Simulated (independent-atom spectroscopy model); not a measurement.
Calculated for a thin film: kinematic factor at the mean atomic weight, Rutherford cross section in the laboratory frame with L'Ecuyer screening, area = atoms × cross section. Energy loss, isotope splitting and nuclear resonances are left out, resolution is ideal, and atoms about as light as the ion give no peak. Conditions: 2.3 MeV ⁴He ions, scattering angle 120°.

Question: Which composition gives this spectrum?

```
energy (keV)  relative intensity
         309                 1.1
        1066                18.9
        1209                14.7
        1816               100.0
```

In this model the signal per atom, relative to the largest, is 0.0106 for the peak at 309, 0.113 for the peak at 1066, 0.147 for the peak at 1209, 1.00 for the peak at 1816.

A. Li₃V₃O₅F₃
B. Li₃V₂OF₇
C. Li₄V₅O₉F
D. LiV₃O₄F₈

Answer: A. Assignments: 309 Li, 1066 O, 1209 F, 1816 V. Intensity over signal per atom gives Li 1.1/0.0106 ≈ 100, O 18.9/0.113 ≈ 170, F 14.7/0.147 ≈ 100, V 100.0/1.00 ≈ 100, in the ratio 3 : 5 : 3 : 3.
